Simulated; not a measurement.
Sc:
```yaml
crystal:
  lattice:
    - [3.24176, 0.00000, 0.00000]
    - [-1.62088, 2.80745, 0.00000]
    - [0.00000, 0.00000, 10.36133]
  atoms:
    - { symbol: Sc, position: [0.00000, 0.00000, 0.00000] }
    - { symbol: Sc, position: [0.00000, 0.00000, 0.50000] }
    - { symbol: Sc, position: [0.33333, 0.66667, 0.25000] }
    - { symbol: Sc, position: [0.66667, 0.33333, 0.75000] }
```

Relaxed with PBEsol. Special points in fractions of this cell's reciprocal vectors: Γ (0.000, 0.000, 0.000); M (0.500, 0.000, 0.000); K (0.333, 0.333, 0.000); A (0.000, 0.000, 0.500); L (0.500, 0.000, 0.500); H (0.333, 0.333, 0.500).

**Question.** List the band energies nearest the Fermi level at these points for PBEsol (plane waves, PAW).

**Answer.** In eV from the Fermi level; about four levels below and three above (degenerate sets whole), none deeper than 8.9 eV; points with the same levels are listed once.

```json
[
 {"k": "Γ", "below": "-5.25 -3.71 -3.70 -1.77", "above": "0.50 0.83 0.89"},
 {"k": "M", "below": "-1.21 -0.53 -0.36 -0.35", "above": "0.24 0.87 1.31"},
 {"k": "K", "below": "-0.50 -0.50 -0.32 -0.32 -0.17", "above": "0.29 0.56 0.56"},
 {"k": "A", "below": "-4.83 -4.83 -2.37 -2.37", "above": "0.47 0.47 1.47 1.47"},
 {"k": "L", "below": "-1.39 -1.39 -0.50 -0.50", "above": "0.03 0.03 1.27 1.27"},
 {"k": "H", "below": "-0.49 -0.49 -0.40 -0.40", "above": "0.62 0.62 0.70 0.70"}
]
```

Space group P6_3/mmc (dhcp (α-La type)). The start of the workflow was typed in or built on a structure type. Its sites differ from those of the usual phase in this space group: another stacking or structure type. The cell was relaxed with PBEsol under the symmetry of its start; of distortions, only those at the zone centre were tested. The run is not spin-polarised.

Potentials: the earlier of the program's two PAW sets. The files were generated under PBE; for other functionals the program regenerates the frozen cores, and for LDA and PBEsol the local potential too.
